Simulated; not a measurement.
# Relaxing an invented Lu2Pt structure

Theory: DFT PBE, scalar-relativistic, plane waves, PAW. Cutoff 420 eV, Gaussian smearing, Γ-centred meshes. Cell and atoms relax first on a coarse mesh and then on a finer one. In between, the cell is made exact in the group found at 0.06 Å. In metals the finer mesh still leaves noise of several meV/atom or more. The steps can't lower the symmetry of their start. No spin polarisation.

Recipe of this trial structure of Lu2Pt: random cell by space group and Wyckoff sites (Cmmm, No. 65). The dimensions are guesses.

Space group Cmmm (No. 65). a = 5.437 Å, b = 9.226 Å, c = 4.396 Å, α = 90.00°, β = 90.00°, γ = 90.00°
| atom | site | symmetry | x | y | z |
| --- | --- | --- | --- | --- | --- |
| Lu | 2a | mmm | 0.0000 | 0.0000 | 0.0000 |
| Lu | 2d | mmm | 0.0000 | 0.0000 | 0.5000 |
| Pt | 2b | mmm | 0.5000 | 0.0000 | 0.0000 |

The zero of energy is the elements' standard structures at the same level; no fitted shifts are applied.

Q: Which structure results?

A: The symmetry goes from Cmmm (No. 65) to P4/mmm (No. 123). The volume per atom shrinks by 19.8 %, from 36.8 to 29.5 Å³. The shortest distance goes from 2.20 Å (Lu–Lu) to 2.67 Å (Lu–Pt). The energy falls by about 2.6 eV/atom (the start's value is from the coarse mesh). Conventional cell: a = 3.779 Å, c = 6.193 Å. Around Lu on its first site lie 4 Pt at 2.67 Å, 2 Lu at 3.10 Å and 4 Lu at 3.78 Å; Lu on its second site is surrounded by 2 Lu at 3.10 Å and 4 Lu at 3.78 Å; Pt has 4 Lu at 2.67 Å.

```cif
data_structure
_symmetry_space_group_name_H-M 'P4/mmm'
_symmetry_Int_Tables_number 123
_cell_length_a 3.7787
_cell_length_b 3.7787
_cell_length_c 6.1928
_cell_angle_alpha 90.000
_cell_angle_beta 90.000
_cell_angle_gamma 90.000
_cell_volume 88.43
loop_
_atom_site_label
_atom_site_type_symbol
_atom_site_symmetry_multiplicity
_atom_site_Wyckoff_symbol
_atom_site_fract_x
_atom_site_fract_y
_atom_site_fract_z
_atom_site_occupancy
Lu1 Lu 1 a 0.00000 0.00000 0.00000 1
Lu2 Lu 1 b 0.00000 0.00000 0.50000 1
Pt1 Pt 1 c 0.50000 0.50000 0.00000 1
```

Q: Give its energy and gap.

A: The formation energy is +0.12 eV/atom and the gap on the 12×12×8 mesh of the 3-atom cell is 0 eV (a metal).

It can't be a ground state, since the elements alone are lower.

The last run used Gaussian smearing of 0.10 eV. These runs have no spin–orbit coupling, which can matter for Pt. Symmetry constrained the relaxation, so the result can be a saddle point.

Wall time of the runs with 3 atoms in the input, where recorded: PBE single point, 15 s; PBE cell relaxation (2 runs), 4.1 to 4.7 min each. They ran on one thread of Intel Xeon at 2.5 GHz (Skylake/Cascade Lake). Launch command: `dft run input.yaml --threads 1 --pin off --max-ram 2560MiB --backend cpu --events-out ev --progress --plain --runs-dir out`. Each time covers all that its run computed. The hosts were shared with other jobs. The program was a development build.
